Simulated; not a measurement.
Relaxed CaF2 (fluorite):

```xyz
3
Lattice="0.0000 2.7555 2.7555 2.7555 0.0000 2.7555 2.7555 2.7555 0.0000" Properties=species:S:1:pos:R:3 pbc="T T T"
Ca     0.0000     0.0000     0.0000
F      4.1332     4.1332     4.1332
F      1.3777     1.3777     1.3777
```

The atoms move by Q₁u₁ + Q₂u₂, where u₁ and u₂ are phonon patterns at Γ with harmonic wavenumbers 306 cm⁻¹ and 228 cm⁻¹; the cell is fixed.

```tsv
atom	u₁	u₂
Ca1	(0.000, 0.000, 0.000)	(0.000, 0.000, 0.948)
F2	(0.000, 0.000, 1.000)	(0.000, 0.000, -1.000)
F3	(0.000, 0.000, -1.000)	(0.000, 0.000, -1.000)
```

Method: PBE (plane waves to 420 eV, PAW, scalar-relativistic). k mesh 7×7×7 (Γ-centred), Fermi-Dirac smearing 0.05 eV. Energies are smeared free energies. CaF2 was relaxed with its symmetry unable to fall. The relaxation of CaF2 began in Pca2_1 and ended in Fm-3m. ΔE is measured from the undisplaced structure. Axes are in Å.

```tsv
ΔE (meV/cell)	Q₁ = -0.090	Q₁ = -0.060	Q₁ = -0.030	Q₁ = 0.000	Q₁ = 0.030	Q₁ = 0.060	Q₁ = 0.090
Q₂ = -0.162	244.5	214.9	197.5	[?]	197.5	214.9	244.5
Q₂ = -0.108	[?]	107.5	89.8	83.9	89.8	107.5	[?]
Q₂ = -0.054	74.5	44.4	26.6	20.8	26.6	44.4	74.5
Q₂ = 0.000	53.9	23.7	5.9	0.0	5.9	23.7	53.9
Q₂ = 0.054	74.5	44.4	26.6	20.8	26.6	44.4	74.5
Q₂ = 0.108	[?]	107.5	89.8	83.9	89.8	107.5	[?]
Q₂ = 0.162	244.5	214.9	197.5	[?]	197.5	214.9	244.5
```

Task: Fill in the missing entries.

Result: 
- Q₂ = -0.162, Q₁ = 0.000: 191.7
- Q₂ = -0.108, Q₁ = -0.090: 137.4
- Q₂ = -0.108, Q₁ = 0.090: 137.4
- Q₂ = 0.108, Q₁ = -0.090: 137.4
- Q₂ = 0.108, Q₁ = 0.090: 137.4
- Q₂ = 0.162, Q₁ = 0.000: 191.7

(A displaced cell: forces are minus the slopes of the energy, force constants its curvatures, and phonons follow from these.)
